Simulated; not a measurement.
Ta₂CF₂:
```yaml
crystal:
  lattice:
    - [3.19339, 0.00000, 0.00000]
    - [-1.59670, 2.76556, 0.00000]
    - [0.00000, 0.00000, 36.00000]
  atoms:
    - { symbol: F, position: [0.33333, 0.66667, 0.43197] }
    - { symbol: Ta, position: [0.66667, 0.33333, 0.47010] }
    - { symbol: C, position: [0.00000, 0.00000, 0.50000] }
    - { symbol: Ta, position: [0.33333, 0.66667, 0.52990] }
    - { symbol: F, position: [0.66667, 0.33333, 0.56803] }
```
The layer is periodic in x and y and isolated along z.

Relaxed with r²SCAN+D4. Special points in fractions of this cell's reciprocal vectors: Γ (0.000, 0.000, 0.000); M (0.500, 0.000, 0.000); K (0.333, 0.333, 0.000).

Problem. List the band energies nearest the Fermi level at these points for r²SCAN+D4 (plane waves, PAW).

Solution. In eV from the Fermi level; about four levels below and three above (degenerate sets whole), none deeper than 8.9 eV; points with the same levels are listed once.

```json
[
 {"k": "Γ", "below": "-5.51 -5.51 -1.90 -1.90 -0.47", "above": "0.79 1.58 1.58"},
 {"k": "M", "below": "-6.64 -5.38 -5.28 -4.17", "above": "1.58 1.66 1.92"},
 {"k": "K", "below": "-5.35 -1.24 -0.68 -0.68", "above": "2.33 2.33 2.35"}
]
```

Space group P-3m1 (M2XT2 MXene (fcc sites)-type). The layer was typed in or built on a layer type; whether it exists free-standing was not checked. Symmetry was held in the r²SCAN+D4 relaxation; its stability against distortions is not shown here. The run is not spin-polarised. Spin–orbit coupling is left out wherever it is not named.

Potentials: the later of the program's two PAW sets.
